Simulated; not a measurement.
Sr3RhN3: a run for the field gradients

```yaml
crystal:
  lattice:
    - [7.6895252977, 0.0, 0.0]
    - [-3.8447626489, 6.6593242509, 0.0]
    - [0.0, 0.0, 5.30627335]
  atoms:
    - { symbol: Sr, position: [0.90594113, 0.63669079, 0.25] }
    - { symbol: Sr, position: [0.73074966, 0.09405887, 0.25] }
    - { symbol: Sr, position: [0.36330921, 0.26925034, 0.25] }
    - { symbol: Sr, position: [0.09405887, 0.36330921, 0.75] }
    - { symbol: Sr, position: [0.26925034, 0.90594113, 0.75] }
    - { symbol: Sr, position: [0.63669079, 0.73074966, 0.75] }
    - { symbol: Rh, position: [0.6666666667, 0.3333333333, 0.75] }
    - { symbol: Rh, position: [0.3333333333, 0.6666666667, 0.25] }
    - { symbol: "N", position: [0.89354414, 0.59429487, 0.75] }
    - { symbol: "N", position: [0.70075073, 0.10645586, 0.75] }
    - { symbol: "N", position: [0.40570513, 0.29924927, 0.75] }
    - { symbol: "N", position: [0.10645586, 0.40570513, 0.25] }
    - { symbol: "N", position: [0.29924927, 0.89354414, 0.25] }
    - { symbol: "N", position: [0.59429487, 0.70075073, 0.25] }
kpoints:
  mp_grid: { grid: [5, 5, 6] }
scf:
  occupations: { method: fermi_dirac, width: 0.05 }
  mixing_beta: 60
  max_iter: 80
hamiltonian:
  xc: pbe
  pseudopotentials: { kind: paw }
output:
  forces: true
  stress: true
  populations: true
  efg:
    quadrupole_moments_barn: { Sr: 0.305, "N": 0.02044 }
    contact_densities: true
```

```sh
dft run input.yaml --threads 1 --pin off --max-ram 2560MiB --backend cpu --events-out ev --progress --plain --runs-dir out
```

Problem. Does this calculation finish, and if not, why?

Solution. The input was rejected before any iteration. The input holds a keyword of another program. The program says:

```
Error: YAML parse error: error: line 25 column 3: unknown field `mixing_beta`, expected one of max_iter, algorithm, n_extra_bands, self_checks, convergence, lower_state_search, omitted_lower_state_checks, lower_solution_reach, mixing, occupations, eigensolver, initial_density, exx
  --> <input>:25:3
   |
23 | scf:
24 |   occupations: { method: fermi_dirac, width: 0.05 }
25 |   mixing_beta: 60
   |   ^ unknown field `mixing_beta`, expected one of max_iter, algorithm, n_extra_bands, self_checks, convergence, lower_state_search, omitted_lower_state_checks, lower_solution_reach, mixing, occupations, eigensolver, initial_density, exx
26 |   max_iter: 80
27 | hamiltonian:
   |
```

Against a sound input the change was `scf.mixing_beta`: not typed → 60; `scf.max_iter`: not typed → 80.

With the sound settings the run converges and gives V_zz (10²¹ V/m²) Sr 9.96 (η 0.38), Rh -14.14 (η 0.00), N -3.41 (η 0.44). The run finds no gap above 0.1 eV (a metal, or nearly one), so the gradients can move by 10 % or more with the k-mesh. Without spin–orbit coupling (the program notes it for Rh and Sr) the gradients can shift by some per cent, and by up to a factor of two, as the program warns. With these PAW files V_zz is typically within 2 to 3 % of all-electron values, but misses above 10 % occur on Rh. Semilocal functionals make gaps too small and can close them, so the real compound need not be a metal.
